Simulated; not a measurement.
LuIr2 (cubic Laves (MgCu2 type), Fd-3m) under volume change, the unnamed program at the PBEsol level (PAW), scaled uniformly.

| V (Å³/atom) | E − E(relaxed) (meV/atom) | P (GPa) |
|---|---|---|
| 15.529 | 117.6 | 26.80 |
| 16.041 | … | … |
| 16.553 | 11.6 | 7.47 |
| 17.065 | 0.0 | 0.00 |
| 17.577 | 10.4 | -6.30 |
| 18.088 | 39.2 | -11.62 |
| 18.600 | … | … |

**Question.** Some entries are withheld; supply them.

**Answer.** 
- 18.600, E − E(relaxed) (meV/atom): 83.7
- 18.600, P (GPa): -16.09
- 16.041, E − E(relaxed) (meV/atom): 49.2
- 16.041, P (GPa): 16.32

**Question.** What does a third-order Birch–Murnaghan fit give for V₀, B₀ and B′?

**Answer.** V₀ = 17.06 Å³/atom, B₀ = 228 GPa, B′ = 4.6.

The workflow started from an entry of the Crystallography Open Database (COD). Its standing as an ambient phase is unchecked. The cell was relaxed with PBEsol under the symmetry of its start; whether a distortion lowers the energy is not shown. No spin polarisation was allowed. Scalar-relativistic: spin–orbit coupling is off unless named, which matters more the heavier the elements.

Potentials: the later of the program's two PAW sets.
